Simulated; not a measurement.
TiP (CsCl type, space group No. 221), a = 3.039 Å, b = 3.039 Å, c = 3.039 Å, α = 90.00°, β = 90.00°, γ = 90.00°.

Relaxed with PBEsol.

Problem. Decompose the optical modes at the zone centre into irreducible representations, and say which are infrared and Raman allowed.

Solution. Point group m-3m: Γ_opt = T1u. Infrared: T1u. Raman: none.

Problem. Assign frequencies (DFPT, the unnamed program at the PBEsol level (PAW)).

Solution. T1u 220 cm⁻¹.

Space group Pm-3m (CsCl type). The cell is a constructed one: a structure type filled with these elements; neither database checked (COD, Materials Project) lists it. COD files the formula under space group No. 194. Whether it is the stable phase at ambient conditions was not checked. Symmetry was held in the PBEsol relaxation. At this level the phase is mechanically unstable. The run is not spin-polarised. As this level gives no gap, phonon frequencies hold no LO–TO term and depend on the k-mesh and smearing (Fermi–Dirac, 0.1 eV here).

Potentials: the earlier of the program's two PAW sets. The files were generated under PBE; for other functionals the program regenerates the frozen cores, and for LDA and PBEsol the local potential too.
